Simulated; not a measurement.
HfTe2 (CdI2 type, P-3m1) at seven volumes, the unnamed program at the LDA level (PAW), shape and atoms relaxed at each. One row is withheld.

```csv
V (Å³/atom),P (GPa)
25.158,?
25.988,2.73
26.817,1.17
27.646,0.00
28.476,-0.95
29.305,-1.49
30.135,-1.70
```

Fit the shown pressures and predict the withheld one.

P = (3/2)B₀(x^(7/2) − x^(5/2))[1 + (3/4)(B′ − 4)(x − 1)] with x = (V₀/V)^(2/3). Least squares on the six rows gives V₀ = 27.598 Å³/atom, B₀ = 33.7 GPa, B′ = 10.88. At V = 25.158, x = 1.0637 and P = 4.99 GPa. The run itself gave 4.58 GPa.

The workflow started from a Materials Project entry (that database holds measured and hypothetical structures alike); the Crystallography Open Database copy checked does not list it. Whether it is the stable phase at ambient conditions was not checked. The cell was relaxed with LDA under the symmetry of its start; of distortions, only those at the zone centre were tested. The run is not spin-polarised. A crystal of weakly bound layers computed without a dispersion correction: the cell and the soft elastic constants depend strongly on that. Scalar-relativistic: spin–orbit coupling is off unless named, which matters more the heavier the elements.

Potentials: the later of the program's two PAW sets.
